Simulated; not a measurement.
hypothetical YbSi2 (fluorite)

```xyz
3
Lattice="0.0000 3.2287 3.2287 3.2287 0.0000 3.2287 3.2287 3.2287 0.0000" Properties=species:S:1:pos:R:3 pbc="T T T"
Yb     0.0000     0.0000     0.0000
Si     1.6143     1.6143     1.6143
Si     4.8430     4.8430     4.8430
```

Two coordinates are scanned: the volume, and the ratio of the stretch along z (the conventional c axis) to the stretch across it. Atoms keep their fractional coordinates.

These are PBE (plane waves to 420 eV, PAW, scalar-relativistic) values and carry that method's errors. k mesh 13×13×13 (Γ-centred), Fermi-Dirac smearing 0.05 eV. Stress and pressure are positive under compression. With partly filled bands, the response to shear is sensitive to the k mesh, so small differences along c/a are uncertain. The PAW data are the program's earlier set. YbSi2 is run without spin polarisation. YbSi2 was placed on the fluorite prototype; in this space group it isn't among the measured cells at hand, so it is a hypothetical phase, unless it forms under other conditions. YbSi2 was relaxed with its symmetry held cubic, and that cell is unstable to tetragonal strain: at V₀ the energy falls both when c/a is lowered and when it is raised. The f-shell state is unchecked: a lower one may exist.

At one point of the scan the stress tensor (GPa) is:

```
    2.1      0.0      0.0
    0.0      2.1      0.0
    0.0      0.0      2.7
```

Question: Which point is it?
A. V/V₀ = 0.920, (c/a)/(c/a)₀ = 1.040
B. V/V₀ = 1.000, (c/a)/(c/a)₀ = 1.080
C. V/V₀ = 0.960, (c/a)/(c/a)₀ = 1.040
D. V/V₀ = 0.960, (c/a)/(c/a)₀ = 0.920

Answer: C, V/V₀ = 0.960, (c/a)/(c/a)₀ = 1.040

(Under strain, the slope of the energy per volume gives the stress and its curvature an elastic modulus.)
